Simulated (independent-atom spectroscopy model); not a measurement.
Simulated without chemical shifts from Dirac-Slater cross sections, dipole angular factors and TPP-2M paths; analyser transmission is flat. The TPP-2M gap parameter is set to 0, which shortens the paths if the solid is an insulator. At this photon energy non-dipole terms are ignored and TPP-2M is extrapolated. Listed are full shells bound by more than 14 eV, with kinetic energy above 150 eV and area above 1 % of the strongest (a doublet is listed only if both partners pass the cuts on binding and kinetic energy, and then whole if its stronger partner passes 1 %); Auger lines and the 2s levels of N, O and F are left out, and shallow levels are bands in real solids. Conditions: photon energy 5414.7 eV, 90° between source and analyser; density 4.533 g/cm³.

**Question.** Which composition gives this spectrum?

| binding energy (eV) | relative intensity |
| --- | --- |
| 32.6 | 3.0 |
| 47.2 | 3.2 |
| 52.7 | 3.9 |
| 58.7 | 6.2 |
| 82.3 | 4.8 |
| 91.3 | 5.5 |
| 453.8 | 15.6 |
| 460.2 | 8.2 |
| 532.0 | 44.3 |
| 560.9 | 42.0 |
| 638.7 | 15.3 |
| 649.9 | 8.1 |
| 706.8 | 18.7 |
| 719.9 | 9.9 |
| 769.1 | 30.3 |
| 844.6 | 33.6 |
| 4966.0 | 100.0 |

In this model the signal per atom, relative to the largest, is 1.00 for the peak at 4966.0, 0.606 for the peak at 769.1, 0.672 for the peak at 844.6, 0.148 for the peak at 532.0.

A. Ti₂Mn₂Fe₂O₅
B. Ti₂MnFeO₆
C. Ti₂Mn₂FeO₄
D. Ti₂Mn₂FeO₆

**Answer.** B. Assignments: 32.6 Ti 3p, 47.2 Mn 3p, 52.7 Fe 3p, 58.7 Ti 3s, 82.3 Mn 3s, 91.3 Fe 3s, 453.8 Ti 2p3/2, 460.2 Ti 2p1/2, 532.0 O 1s, 560.9 Ti 2s, 638.7 Mn 2p3/2, 649.9 Mn 2p1/2, 706.8 Fe 2p3/2, 719.9 Fe 2p1/2, 769.1 Mn 2s, 844.6 Fe 2s, 4966.0 Ti 1s. Intensity over signal per atom gives Ti 100.0/1.00 ≈ 100, Mn 30.3/0.606 ≈ 50, Fe 33.6/0.672 ≈ 50, O 44.3/0.148 ≈ 300, in the ratio 2 : 1 : 1 : 6.
